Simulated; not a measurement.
**An O vacancy in rutile TiO2, 71 atoms, charge +2**

Theory: DFT, PBEsol, PAW, plane waves.

Input file:

```yaml
crystal:
  lattice:
    - [9.182828, 0.000000, 0.000000]
    - [0.000000, 9.182828, 0.000000]
    - [0.000000, 0.000000, 8.816612]
  atoms:
    - { symbol: Ti, position: [0.997458, 0.001620, 0.999148] }
    - { symbol: Ti, position: [0.001440, 0.995358, 0.335268] }
    - { symbol: Ti, position: [0.003116, 0.004959, 0.662634] }
    - { symbol: Ti, position: [0.999474, 0.500099, 0.996066] }
    - { symbol: Ti, position: [0.001809, 0.500522, 0.334504] }
    - { symbol: Ti, position: [0.997806, 0.500488, 0.664220] }
    - { symbol: Ti, position: [0.501265, 0.999145, 0.001622] }
    - { symbol: Ti, position: [0.497793, 0.998191, 0.332056] }
    - { symbol: Ti, position: [0.500707, 0.999114, 0.663293] }
    - { symbol: Ti, position: [0.497441, 0.502415, 0.001144] }
    - { symbol: Ti, position: [0.495608, 0.498445, 0.331650] }
    - { symbol: Ti, position: [0.500833, 0.502834, 0.666309] }
    - { symbol: Ti, position: [0.250674, 0.254016, 0.166782] }
    - { symbol: Ti, position: [0.250544, 0.252766, 0.500802] }
    - { symbol: Ti, position: [0.252471, 0.248224, 0.836199] }
    - { symbol: Ti, position: [0.249901, 0.751248, 0.166620] }
    - { symbol: Ti, position: [0.248843, 0.749059, 0.502252] }
    - { symbol: Ti, position: [0.250397, 0.750381, 0.829966] }
    - { symbol: Ti, position: [0.748785, 0.251448, 0.168272] }
    - { symbol: Ti, position: [0.751097, 0.250117, 0.501147] }
    - { symbol: Ti, position: [0.753843, 0.247560, 0.836672] }
    - { symbol: Ti, position: [0.746702, 0.747944, 0.163888] }
    - { symbol: Ti, position: [0.744714, 0.751066, 0.499142] }
    - { symbol: Ti, position: [0.748850, 0.745287, 0.836138] }
    - { symbol: O, position: [0.149582, 0.149868, 0.002986] }
    - { symbol: O, position: [0.154388, 0.152292, 0.333869] }
    - { symbol: O, position: [0.149777, 0.148873, 0.666518] }
    - { symbol: O, position: [0.154612, 0.656666, 0.002803] }
    - { symbol: O, position: [0.153954, 0.653073, 0.335757] }
    - { symbol: O, position: [0.151910, 0.649055, 0.664779] }
    - { symbol: O, position: [0.650037, 0.148665, 0.998973] }
    - { symbol: O, position: [0.650093, 0.152451, 0.335663] }
    - { symbol: O, position: [0.651979, 0.154753, 0.665871] }
    - { symbol: O, position: [0.650589, 0.650941, 0.996501] }
    - { symbol: O, position: [0.653236, 0.651003, 0.328685] }
    - { symbol: O, position: [0.653633, 0.651148, 0.664457] }
    - { symbol: O, position: [0.350995, 0.351984, 0.998003] }
    - { symbol: O, position: [0.347240, 0.347610, 0.339757] }
    - { symbol: O, position: [0.350038, 0.348943, 0.666747] }
    - { symbol: O, position: [0.349774, 0.850804, 0.002668] }
    - { symbol: O, position: [0.347319, 0.848458, 0.334127] }
    - { symbol: O, position: [0.346893, 0.850556, 0.668112] }
    - { symbol: O, position: [0.846959, 0.352350, 0.997016] }
    - { symbol: O, position: [0.845495, 0.348538, 0.330787] }
    - { symbol: O, position: [0.848143, 0.345941, 0.665310] }
    - { symbol: O, position: [0.846260, 0.845955, 0.001888] }
    - { symbol: O, position: [0.845281, 0.848602, 0.329585] }
    - { symbol: O, position: [0.846068, 0.853557, 0.666669] }
    - { symbol: O, position: [0.097410, 0.400174, 0.165295] }
    - { symbol: O, position: [0.098564, 0.399809, 0.501734] }
    - { symbol: O, position: [0.100359, 0.403732, 0.835978] }
    - { symbol: O, position: [0.101609, 0.903580, 0.164266] }
    - { symbol: O, position: [0.097684, 0.903129, 0.503449] }
    - { symbol: O, position: [0.100087, 0.901574, 0.836021] }
    - { symbol: O, position: [0.599784, 0.402436, 0.167230] }
    - { symbol: O, position: [0.597288, 0.403753, 0.833829] }
    - { symbol: O, position: [0.600014, 0.905801, 0.165407] }
    - { symbol: O, position: [0.599289, 0.900588, 0.500398] }
    - { symbol: O, position: [0.598710, 0.902682, 0.833203] }
    - { symbol: O, position: [0.403074, 0.101534, 0.164425] }
    - { symbol: O, position: [0.404032, 0.098784, 0.498267] }
    - { symbol: O, position: [0.400872, 0.096960, 0.832119] }
    - { symbol: O, position: [0.405608, 0.602083, 0.163597] }
    - { symbol: O, position: [0.397030, 0.598018, 0.504098] }
    - { symbol: O, position: [0.404169, 0.598850, 0.830847] }
    - { symbol: O, position: [0.906116, 0.099152, 0.166322] }
    - { symbol: O, position: [0.902078, 0.100452, 0.502834] }
    - { symbol: O, position: [0.902549, 0.098278, 0.833638] }
    - { symbol: O, position: [0.900648, 0.601584, 0.164900] }
    - { symbol: O, position: [0.903242, 0.601629, 0.504543] }
    - { symbol: O, position: [0.900183, 0.596020, 0.828770] }
  symmetry: { detect: false }
kpoints:
  mp_grid: { grid: [1, 1, 1], shift: [0.25, 0.25, 0.25] }
hamiltonian:
  xc: pbesol
total_charge: 2
scf:
  occupations: { method: fermi_dirac, width: 0.01 }
relax:
  f_tol: 0.03
  max_steps: 80
  escape_saddle: false
  adjacent_minimum: "off"
output:
  forces: true
  eigenvalues: true
  populations: true
  charged_corrections: { epsilon: 100 }
```

Started with:

```sh
dft run in.yaml --threads 4 --pin off --max-ram 42750MiB --runs-dir r --events-out ev --progress --plain --backend cuda --devices 0, --max-vram 37GiB
```

Output (machine lines and repeated set-up lines are left out; […] marks rows cut from tables):

```
Pseudopotentials: kind: paw
Functional definition: PBEsol
  exchange = pbesol_x
  correlation = pbesol_c
Crystal: 71 atoms, lattice volume = 743.455 Å³
Basis set: ecut = 420 eV, 14577 PW (Γ), exchange–correlation on 128×128×120 points (8 copies of the dense FFT grid, shifted against one another)
Bands: 355, of which v1, the nominal top of the filled ones, is band 284 counted from 1 (283 counted from 0)
Symmetry: 1 space group operations
k-points: 1
Non-local potential: Ti, projectors of the file, l = 0: 3, l = 1: 2, l = 2: 3, l = 3: 1
Non-local potential: O, projectors of the file, l = 0: 2, l = 1: 2, l = 2: 1
PAW form: soft (Blöchl's): semilocal exchange-correlation on the pseudo side does not see the compensation charge
[…]
Initial density: superposition of atomic densities (neutral atoms scaled as one to the charged cell's electrons: chi_scale 0, normalization atom), corrected by the library's trained network
Initial wavefunctions: pseudopotential atomic-orbital guess
Functional: x = pbesol(κ = 0.804, μ = 0.12345679012345678), c = pbesol(β = 0.046)
SCF iter   1: F=—  HF=-85851.961933 eV  |F-HF|=—  |Δ(HF+E_count)|=         —  Δρ=1.96e-2  dr2=3.93e0  ethr=1.77e-3  ⟨swp⟩=5.0  Hψ=1266  notcnv=0  defer=25
[…]
SCF iter   2: F=—  HF=-85851.438567 eV  |F-HF|=—  |Δ(HF+E_count)|=   5.23e-1  Δρ=1.08e-2  dr2=1.15e0  ethr=6.92e-4  ⟨swp⟩=3.0  Hψ=599  notcnv=0  defer=67
[…]
SCF 1 converged in 10 iterations: F = -85851.228399 eV  dr2 = 4.80e-6
[…]
relax step   1: F+E_penalty+E_count = -85851.22839917 eV  Δ(F+E_penalty+E_count) = +0.000e0 eV  max|allowed force component| = 4.540e0 eV/Å  Δτ_max = 0.0000 Å  (10 SCF iters, dr2 threshold 2.25e-5 eV, accepted)
Initial density: handed on by an earlier stage of this run
Initial wavefunctions: those handed on with the density
[…]
[…]
relax step   2: F+E_penalty+E_count = -85853.63576027 eV  Δ(F+E_penalty+E_count) = -2.407e0 eV  max|allowed force component| = 1.395e0 eV/Å  Δτ_max = 0.1869 Å  (7 SCF iters, dr2 threshold 1.00e-4 eV, accepted)
[…]
relax step   3: F+E_penalty+E_count = -85854.25022412 eV  Δ(F+E_penalty+E_count) = -6.145e-1 eV  max|allowed force component| = 6.312e-1 eV/Å  Δτ_max = 0.2000 Å  (7 SCF iters, dr2 threshold 1.00e-4 eV, accepted)
[…]
relax step   4: F+E_penalty+E_count = -85854.39402603 eV  Δ(F+E_penalty+E_count) = -1.438e-1 eV  max|allowed force component| = 1.470e-1 eV/Å  Δτ_max = 0.0694 Å  (6 SCF iters, dr2 threshold 3.76e-5 eV, accepted)
[…]
relax step   5: F+E_penalty+E_count = -85854.40154308 eV  Δ(F+E_penalty+E_count) = -7.517e-3 eV  max|allowed force component| = 5.691e-2 eV/Å  Δτ_max = 0.0425 Å  (8 SCF iters, dr2 threshold 1.35e-6 eV, accepted)
[…]
SCF 6 converged in 9 iterations: F = -85854.399169 eV  dr2 = 9.60e-8
  greatest PAW one-centre occupation: 0.999 electrons in one spin orbital (limit 2), on the Ti atom at site 2 (counted from 0), in its partial waves of l = 0
relax step   6: F+E_penalty+E_count = -85854.39916887 eV  Δ(F+E_penalty+E_count) = +2.374e-3 eV  max|allowed force component| = 4.232e-2 eV/Å  Δτ_max = 0.0636 Å  (9 SCF iters, rejected (line search))
[…]
preconditioner: auto → Resta (q_TF=auto, 2.609 Å⁻¹)  ε∞=8.7  [insulator: Δε(μ)=2.213 eV  Ē_g=9.522 eV  σ=0.010 eV  W_gap=1.00  n_scr=234 (ndim 8)  ℏωp=26.4 eV  f_vac=0.025  D(μ)=0.00/eV (n_scr^D=0)  ε∞_Penn≈8.7]
[…]
SCF iter   8: F=—  HF=-85854.404669 eV  |F-HF|=—  |Δ(HF+E_count)|=   3.76e-7  Δρ=7.85e-6  dr2=4.77e-7  ethr=4.61e-10  ⟨swp⟩=2.0  Hψ=432  notcnv=0  defer=64
SCF iter   9: F=-85854.404669 eV  HF=-85854.404669 eV  |F-HF|=1.75e-8  |Δ(HF+E_count)|=   7.55e-8  Δρ=3.47e-6  dr2=9.46e-8  ethr=1.76e-11  ⟨swp⟩=10.0  Hψ=1561  notcnv=0
SCF 7 converged in 9 iterations: F = -85854.404669 eV  dr2 = 9.46e-8
relax step   7: F+E_penalty+E_count = -85854.40466939 eV  Δ(F+E_penalty+E_count) = -3.126e-3 eV  max|allowed force component| = 1.138e-2 eV/Å  Δτ_max = 0.0109 Å  (9 SCF iters, accepted)
SCF converged after 9 iterations
Free energy (F): -85854.404669 eV
Harris-Foulkes:  -85854.404669 eV  (|F-HF|=1.75e-8)
Internal energy: -85854.404669 eV  (E = F + TS)
E sigma→0 (E₀):  -85854.404669 eV
Fermi energy:    9.890831 eV
--- Per-component energies (eV) ---
  E_band       = -4750.770137
  E_kinetic    = 14725.800685
  E_local      = -37449.533726  (includes V_loc(G=0)·N_el)
  E_nonlocal   = 2349.886962
  E_hartree    = 14301.098932
  E_xc         = -5753.204635
  E_vxc        = -7321.976485  (∫ρ·V_xc dr)
  E_paw        = -31628.545153  (= ΣΔE_a)
  E_vpaw       = -5657.262085  (= ΣTr[D̂ρ^β])
  E_aug_tail   = 0.117565  (compensation charges beyond the density's cutoff)
  E_ewald      = -42405.029054
  E_core_change = 5.003755  (= ΣΔE_core)
  E_smearing   = -0.000000  (= −TS)
  E_closure    = -0.000000  (closes the sum)
  E_deformation_potential = 37.805278  (in the stress; not in F)
  Σ components = -85854.404669   (vs F -85854.404669, Δ=0.00e0)
--- Forces (eV/Å), atoms counted from 1 ---
  atom   1  Ti     0.00408808     0.00021146     0.00027914
  atom   2  Ti     0.00062584    -0.00745732     0.00075588
  atom   3  Ti     0.01138014     0.00134847    -0.00201105
  atom   4  Ti     0.00752059    -0.00685914     0.00162459
  atom   5  Ti    -0.00549813     0.00490780     0.00176343
  atom   6  Ti     0.00465401     0.00068118     0.00201246
  atom   7  Ti     0.00459780    -0.00829182     0.00442481
  atom   8  Ti     0.00400651     0.00176477    -0.00345034
  atom   9  Ti    -0.01027120     0.00233437    -0.00202354
  atom  10  Ti     0.00247509    -0.00080879     0.00660217
  atom  11  Ti    -0.00292888     0.00842101    -0.00526182
  atom  12  Ti    -0.00722633     0.00092665     0.00417858
  atom  13  Ti     0.00343673    -0.00216537     0.00420588
  atom  14  Ti     0.00354276     0.00117404    -0.00070392
  atom  15  Ti     0.00220697     0.00956347     0.00064353
  atom  16  Ti     0.00081193     0.00290724     0.00311575
  atom  17  Ti    -0.00302462     0.00153410     0.00551699
  atom  18  Ti     0.00453873    -0.01012361    -0.00400440
  atom  19  Ti     0.00175875    -0.00451846    -0.00331881
  atom  20  Ti     0.00303525     0.00052310    -0.00124435
  atom  21  Ti    -0.00045205     0.00433162    -0.00044891
  atom  22  Ti    -0.01113493    -0.00343656    -0.00397468
  atom  23  Ti    -0.00161234    -0.00535706    -0.00438986
  atom  24  Ti     0.00281327    -0.00573919    -0.00348060
  atom  25  O      0.00027483    -0.00127271    -0.00446824
  atom  26  O      0.00179741    -0.00023934    -0.00216989
  atom  27  O     -0.00219841     0.00012373     0.00198686
  atom  28  O     -0.00343545     0.00090324     0.00052506
  atom  29  O     -0.00341311    -0.00686013    -0.00706267
  atom  30  O      0.00123651     0.00002751     0.00156517
  atom  31  O      0.00191987    -0.00349372    -0.00808821
  atom  32  O     -0.00474264     0.00386328     0.00363445
  atom  33  O      0.00282619    -0.00532022     0.00462370
  atom  34  O      0.00115883    -0.00218789     0.00225230
  atom  35  O      0.00474543     0.00283997    -0.00204253
  atom  36  O      0.00065558    -0.00248873    -0.00659403
  atom  37  O      0.00238243     0.00034943    -0.00314714
  atom  38  O     -0.00055464    -0.00087676     0.00351974
  atom  39  O     -0.00093226    -0.00496908     0.00058941
  atom  40  O      0.00326622     0.00572667    -0.00188291
  atom  41  O      0.00182984    -0.00380644    -0.00309332
  atom  42  O      0.00456918     0.00454485     0.00354418
  atom  43  O      0.00303135    -0.00213333     0.00200029
  atom  44  O      0.00039785    -0.00055814     0.00026633
  atom  45  O     -0.00225803    -0.00313112    -0.00079770
  atom  46  O      0.00149036    -0.00170725    -0.00178799
  atom  47  O     -0.00123964    -0.00263255    -0.00106169
  atom  48  O     -0.00038147     0.00192038     0.00378825
  atom  49  O     -0.00081143     0.00466224    -0.00407336
  atom  50  O      0.00007830     0.00226714     0.00044505
  atom  51  O     -0.00636311     0.00304953     0.00076361
  atom  52  O     -0.00213860    -0.00023346    -0.00361767
  atom  53  O     -0.00203792     0.00164882     0.00424248
  atom  54  O     -0.00034476     0.00105507     0.00332798
  atom  55  O     -0.00237013     0.00322687     0.00079855
  atom  56  O     -0.00522002     0.00632324     0.00151684
  atom  57  O     -0.00217136     0.00310071    -0.00105387
  atom  58  O     -0.00025569    -0.00065121     0.00235297
  atom  59  O     -0.00130836     0.00460021     0.00415452
  atom  60  O      0.00243947    -0.00137030     0.00036722
  atom  61  O     -0.00068640     0.00106576     0.00413822
  atom  62  O     -0.00092435     0.00023472     0.00020653
  atom  63  O     -0.00046187    -0.00765452    -0.00044205
  atom  64  O      0.00545790    -0.00593601    -0.00121614
  atom  65  O     -0.00306786     0.00738424     0.00153092
  atom  66  O     -0.00030525    -0.00082188    -0.00533879
  atom  67  O     -0.00860505     0.00773827     0.00229345
  atom  68  O     -0.00207757     0.00399933    -0.00109688
  atom  69  O      0.00269631     0.00111020     0.00173054
  atom  70  O     -0.00214554     0.00170170    -0.00090169
  atom  71  O     -0.00112177    -0.00104718     0.00297939
  max |Σ_I F_I| component: 5.29e-5 eV/Å
--- Charged-cell corrections in eV (Makov–Payne, q = +2.000 e, ε = 100.000) ---
  F (periodic)     = -85854.404669  (uncorrected; the corrections below are reported, never added to it)
  E_corr1          = +0.090149  (monopole, q²α_M/2εL)
  F Makov-Payne    = -85854.314521  (F + E_corr1; no measured alignment; for a localised charge, not one spread in a band: unchecked)
--- Band table (eV) ---
  k-point 0: bands = ["-47.6498", "-47.6350", "-47.6306", "-47.6162", "-47.5905", "-47.5789", "-47.5687", "-47.5200", "-47.4996", "-47.4961", "-47.4935", "-47.4651", "-47.4603", "-47.4439", "-47.4435", "-47.4411", "-47.4367", "-47.4200", "-47.4193", "-47.3980", "-47.3966", "-47.3951", "-47.3871", "-47.3134", "-24.3526", "-24.3338", "-24.2496", "-24.2244", "-24.1613", "-24.1565", "-24.1527", "-24.1 …
--- Relaxed structure (7 steps of the walk, 6 accepted, 0 SCFs on fresh bases) ---
  F+E_penalty+E_count = -85854.40466939 eV   max|allowed force component| = 1.138e-2 eV/Å
  atoms:
    - { symbol: Ti, position: [0.9874761461964141, 0.011871883450310284, 1.000039331791814] }
    - { symbol: Ti, position: [0.0034162494418351016, 0.9880090666870488, 0.3296834734531193] }
    - { symbol: Ti, position: [0.012275228929382619, -0.0032415744460827832, 0.6701909911767516] }
    - { symbol: Ti, position: [1.0027215892401735, 0.4959044391414014, 0.9995731727460209] }
    - { symbol: Ti, position: [0.0019066434860520868, 0.5042183559708193, 0.3329842627435598] }
    - { symbol: Ti, position: [0.9976895003092628, 0.4995554779449906, 0.6655329126593748] }
    - { symbol: Ti, position: [0.5047963000111045, 0.9980365346865874, -0.00021740732519459047] }
    - { symbol: Ti, position: [0.5004766628999987, 1.0030389024857422, 0.33375224175300366] }
    - { symbol: Ti, position: [0.49700832199234823, 0.998616048323401, 0.666388517530116] }
    - { symbol: Ti, position: [0.512269571534152, 0.4863170816489964, -0.00018211430630424896] }
    - { symbol: Ti, position: [0.4793076872472103, 0.5189327591080557, 0.31365168186151793] }
    - { symbol: Ti, position: [0.4818187554179576, 0.5213611156812534, 0.6861841224462177] }
    - { symbol: Ti, position: [0.24826356081946369, 0.24391333891909572, 0.16595716513358072] }
    - { symbol: Ti, position: [0.2507558832177186, 0.253311353090629, 0.4974018449070069] }
    - { symbol: Ti, position: [0.2550618768540698, 0.25083119924259745, 0.8326208641094007] }
    - { symbol: Ti, position: [0.2459080658986712, 0.7603210429859504, 0.1638664445229289] }
    - { symbol: Ti, position: [0.25131991071990417, 0.7493555881846599, 0.4998624514778804] }
    - { symbol: Ti, position: [0.24030228908180878, 0.7548637125344877, 0.8355856033527256] }
    - { symbol: Ti, position: [0.7508988675251083, 0.25498847181053735, 0.16979617687472312] }
    - { symbol: Ti, position: [0.7725008039555488, 0.22805346888964612, 0.5000467016301969] }
    - { symbol: Ti, position: [0.7459659911544241, 0.24968018645675774, 0.8306622119705057] }
    - { symbol: Ti, position: [0.7484347528067647, 0.744769684147146, 0.16692687546295226] }
    - { symbol: Ti, position: [0.7479371709929725, 0.7505880340245923, 0.5025193105070234] }
    - { symbol: Ti, position: [0.7560891513047574, 0.7510731877470492, 0.8341047894259671] }
    - { symbol: O, position: [0.15046589872148888, 0.15391096325932993, -0.0006699030504319328] }
    - { symbol: O, position: [0.15434459145246937, 0.15107264129654271, 0.333309987003517] }
    - { symbol: O, position: [0.15422415606240447, 0.1507158409680195, 0.6669395850143598] }
    - { symbol: O, position: [0.1507326386805917, 0.6545985944896991, 0.000373425421836324] }
    - { symbol: O, position: [0.15608272282470123, 0.6510637380833748, 0.33277453426350917] }
    - { symbol: O, position: [0.1558239654827825, 0.6505169045788034, 0.6669430539950787] }
    - { symbol: O, position: [0.6503333236946999, 0.15732379547758518, 0.9999613501217193] }
    - { symbol: O, position: [0.6492833007884031, 0.15945173446988767, 0.3381710911727278] }
    - { symbol: O, position: [0.6495469233696138, 0.15862268453765238, 0.6616523533401051] }
    - { symbol: O, position: [0.6551421361275153, 0.6485388956544644, 0.9999599011269076] }
    - { symbol: O, position: [0.6499386796338447, 0.6481247002115393, 0.3353297712361305] }
    - { symbol: O, position: [0.650162289091216, 0.6488558562727191, 0.6645233094966359] }
    - { symbol: O, position: [0.35211504387613357, 0.3454663751882762, 0.9998917507373027] }
    - { symbol: O, position: [0.3519345484456263, 0.3505845533595356, 0.33544535206682496] }
    - { symbol: O, position: [0.3524488718951605, 0.3507719784427821, 0.6646958124762973] }
    - { symbol: O, position: [0.34605584813089074, 0.849967928874786, -0.000543748188311624] }
    - { symbol: O, position: [0.3501365445515196, 0.8449784426904606, 0.33288233857124605] }
    - { symbol: O, position: [0.3496795193718049, 0.8446210084335706, 0.6671473694434485] }
    - { symbol: O, position: [0.8434177016229604, 0.35031420064184204, 0.9999221827576001] }
    - { symbol: O, position: [0.8421339505154961, 0.3511272555398563, 0.33823067204757795] }
    - { symbol: O, position: [0.8411904703541162, 0.3515270392164502, 0.6616758972348721] }
    - { symbol: O, position: [0.8465847538337057, 0.8501515933337962, 0.0005937930431825193] }
    - { symbol: O, position: [0.8498661902144258, 0.8465196819852898, 0.33300228319325] }
    - { symbol: O, position: [0.8497188662395322, 0.8463038610794659, 0.6666475115093312] }
    - { symbol: O, position: [0.09764453917276271, 0.40121198712444206, 0.16691105900931466] }
    - { symbol: O, position: [0.09695170221792407, 0.40000746650528024, 0.500192961420085] }
    - { symbol: O, position: [0.09793710489221999, 0.4011022545619941, 0.8327267651280057] }
    - { symbol: O, position: [0.09618844123124112, 0.9048005516023394, 0.16245880110372113] }
    - { symbol: O, position: [0.10110827355769428, 0.8996013435142468, 0.49991641972939016] }
    - { symbol: O, position: [0.09584361361937487, 0.9044385974263204, 0.8374711495245266] }
    - { symbol: O, position: [0.5945405309304787, 0.40610146407398, 0.1750109597981065] }
    - { symbol: O, position: [0.5946142056979474, 0.40606887554540416, 0.8247916741028783] }
    - { symbol: O, position: [0.5995143110422675, 0.9027750101498132, 0.16721267738928194] }
    - { symbol: O, position: [0.6006725195381646, 0.9037485533731873, 0.4996742788990024] }
    - { symbol: O, position: [0.5994824658194979, 0.903004719833286, 0.8329543929336779] }
    - { symbol: O, position: [0.4026641833973878, 0.09745422923147429, 0.1669266563362963] }
    - { symbol: O, position: [0.4008374869933315, 0.09552841894565858, 0.5001640311178923] }
    - { symbol: O, position: [0.40260366243865736, 0.0975239380655461, 0.8326211556749887] }
    - { symbol: O, position: [0.3987748533854843, 0.6009022211841172, 0.15442676698644514] }
    - { symbol: O, position: [0.40912586906623527, 0.5916506343915288, 0.49994123235150234] }
    - { symbol: O, position: [0.39989327825624066, 0.6018327912278026, 0.845452979645866] }
    - { symbol: O, position: [0.9005513600104816, 0.0999885732223548, 0.1710752688001108] }
    - { symbol: O, position: [0.9090456468894428, 0.09171459318651778, 0.49998516080911626] }
    - { symbol: O, position: [0.9006479681417059, 0.10002254560726814, 0.828870429388198] }
    - { symbol: O, position: [0.903108602953328, 0.59812349896618, 0.16729319677231308] }
    - { symbol: O, position: [0.9052089167599989, 0.5998828881900856, 0.4997356373888646] }
    - { symbol: O, position: [0.9033015479699269, 0.5980092172697722, 0.8328900457508134] }
--- Löwdin populations: 71 sites ---
  site symbol       q [e]
     0     Ti     10.6390
     1     Ti     10.6411
[…]
    69      O      6.6114
    70      O      6.6148
  spilling = 0.003374 (of n_electrons = 568.000000)
```

Absolute energies hang on the potentials; compare differences alone.

Time: 8.9 s of wall time on one NVIDIA H100 with 4 processor threads, on a host shared with other runs; peak host memory 1.4 GiB.
